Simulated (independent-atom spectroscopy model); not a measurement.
# Yb₂C₃: X-ray fluorescence

Material: Yb₂C₃, density 8.727 g/cm³ (from a DFT-relaxed cell). Calculated with the Sherman equation for a thick sample under monochromatic light: primary fluorescence only, ideal detector. Only a fixed set of main lines is modelled (Kα, Kβ; from Sc Lℓ, Lη, Lα, Lβ1-4,6,15, Lγ1-3; from Gd Mα and Mβ, which are rough), and Siegbahn partners within 80 eV are merged at their weighted mean. Lines under 1 keV or 0.3 % are left out.

Conditions: 17.479 keV photons, incidence 45°, take-off 45° from the surface.

| energy (keV) | assignment | relative intensity | depth (μm) |
| --- | --- | --- | --- |
| 1.522 | Yb Mα1,2 | 2.9 | 0.61 |
| 1.570 | Yb Mβ | 0.32 | 0.24 |
| 6.545 | Yb Lℓ | 3.5 | 2.8 |
| 7.411 | Yb Lα1,2 | 100.0 | 3.5 |
| 7.580 | Yb Lη | 1.7 | 3.6 |
| 8.313 | Yb Lβ4 | 13.5 | 4.2 |
| 8.402 | Yb Lβ1 | 74.4 | 4.3 |
| 8.456 | Yb Lβ6 | 1.3 | 4.3 |
| 8.537 | Yb Lβ3 | 18.7 | 4.4 |
| 8.757 | Yb Lβ2,15 | 22.3 | 4.6 |
| 9.780 | Yb Lγ1 | 9.1 | 2.9 |
| 10.121 | Yb Lγ2,3 | 4.5 | 2.5 |

The depth is the 1/e sampling depth of each line in this geometry.

No peak is listed for C: its lines are not excited, lie outside the range or fall under the cut.
